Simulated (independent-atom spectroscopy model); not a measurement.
**Tb₂ReC₂: electron backscattering and penetration**

Material: Tb₂ReC₂, density 10.473 g/cm³ (from a DFT-relaxed cell). Monte Carlo simulation with 6000 electron tracks, free-atom Dirac elastic cross sections and the Joy-Luo stopping power; no straggling, secondaries or channelling.

Beam tilt 60° from the normal.

| beam (keV) | backscatter coefficient | mean exit energy / beam energy | depth holding 99 % of tracks (nm) | median deposition depth (nm) | radius holding 90 % of exits (nm) |
| --- | --- | --- | --- | --- | --- |
| 7 | 0.59 | 0.79 | 170 | 40 | 95 |
| 20 | 0.61 | 0.82 | 870 | 220 | 470 |
| 30 | 0.62 | 0.83 | 1600 | 430 | 900 |

Run: 1.2 s of CPU time on 1 thread of Intel(R) Xeon(R) Processor @ 2.60GHz (shared host), peak memory 0.87 GiB.
